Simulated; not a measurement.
RbI (rock salt, Fm-3m) at seven volumes, PBE (plane waves, PAW), scaled uniformly. One row is withheld.

```tsv
V (Å³/atom)	P (GPa)	gap on the k-mesh (eV)
47.760	1.12	3.98
49.335	0.68	3.91
50.909	?	?
52.484	0.00	3.78
54.058	-0.26	3.72
55.633	-0.47	3.66
57.207	-0.65	3.61
```

### Question
Fit the shown pressures and predict the withheld one.

### Answer
P = (3/2)B₀(x^(7/2) − x^(5/2))[1 + (3/4)(B′ − 4)(x − 1)] with x = (V₀/V)^(2/3). Least squares on the six rows gives V₀ = 52.484 Å³/atom, B₀ = 9.4 GPa, B′ = 5.04. At V = 50.909, x = 1.0205 and P = 0.31 GPa. The run itself gave 0.31 GPa.

### Question
Do the same for the gap.

### Answer
A parabola in y = ln(V/V₀) gives E_g = 3.78 + (-2.1)y + (1)y² eV; at y = -0.0305 that is 3.84 eV. The run gave 3.84 eV.

The cell was relaxed with PBE under the symmetry of its start; phonons on a q-mesh show no instability. Scalar-relativistic: spin–orbit coupling is off unless named, which matters more the heavier the elements.

Potentials: the later of the program's two PAW sets.
